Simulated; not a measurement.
As (A7 type, space group R-3m)

```xyz
2
Lattice="1.8917 1.0922 3.3698 -1.8917 1.0922 3.3698 0.0000 -2.1844 3.3698" Properties=species:S:1:pos:R:3 pbc="T T T"
As     0.0000     0.0000     2.3280
As     0.0000     0.0000     7.7814
```

Two-dimensional scan of atom 2 (As, nearest neighbour As at 2.535 Å; its periodic images, 3.78 Å or more away, move with it): u runs along (0.707, 0.707, 0.000), v along (0.000, 0.000, 1.000) (Cartesian). Cell and other atoms are fixed.

Level of theory: PBE-D3(BJ) (plane waves to 420 eV, PAW, scalar-relativistic). k mesh 9×9×9 (Γ-centred), Fermi-Dirac smearing 0.05 eV. E stands for the smeared free energy. Points where atoms come too close for the PAW data are left out (x in tables, blank in figures). With partly filled bands, energies and forces of such displacements shift with the k mesh and the smearing. Fu and Fv are the components of the force on the atom. As was relaxed with its symmetry unable to fall. ΔE is measured from the undisplaced structure. Axes are in Å.

ΔE (eV/cell), with u across and v down:

| v \ u | -0.630 | -0.420 | -0.210 | 0.000 | 0.210 | 0.420 | 0.630 |
|---|---|---|---|---|---|---|---|
| -0.630 | 0.520 | 0.187 | 0.090 | 0.091 | 0.108 | 0.269 | 0.788 |
| -0.420 | 0.486 | 0.179 | 0.172 | 0.244 | 0.173 | 0.186 | 0.508 |
| -0.210 | 0.708 | 0.245 | 0.125 | 0.130 | 0.110 | 0.176 | 0.492 |
| 0.000 | 1.275 | 0.455 | 0.096 | 0.000 | 0.074 | 0.312 | 0.757 |
| 0.210 | 2.396 | 1.022 | 0.374 | 0.188 | 0.342 | 0.773 | 1.413 |
| 0.420 | 4.124 | 1.985 | 1.022 | 0.754 | 0.978 | 1.590 | 2.450 |
| 0.630 | x | 3.160 | 1.850 | 1.509 | 1.791 | 2.564 | 3.670 |

Fv (eV/Å), with u across and v down:

| v \ u | -0.630 | -0.420 | -0.210 | 0.000 | 0.210 | 0.420 | 0.630 |
|---|---|---|---|---|---|---|---|
| -0.630 | 0.79 | 0.32 | -0.43 | -0.90 | -0.39 | 0.64 | 2.07 |
| -0.420 | -0.41 | -0.14 | -0.11 | -0.17 | -0.04 | 0.20 | 0.66 |
| -0.210 | -1.74 | -0.51 | 0.42 | 0.95 | 0.49 | -0.17 | -0.52 |
| 0.000 | -3.86 | -1.71 | -0.43 | 0.02 | -0.39 | -1.29 | -2.12 |
| 0.210 | -6.85 | -3.71 | -2.26 | -1.84 | -2.21 | -3.13 | -4.14 |
| 0.420 | -9.46 | -5.29 | -3.74 | -3.40 | -3.67 | -4.48 | -5.60 |
| 0.630 | x | -5.74 | -3.94 | -3.52 | -3.85 | -4.61 | -5.87 |

Derived quantities:

| Item | Result |
|---|---|
| Lowest place on the grid | u = 0.000 Å, v = 0.000 Å (0 meV/cell) |

(A displaced cell: forces are minus the slopes of the energy, force constants its curvatures, and phonons follow from these.)
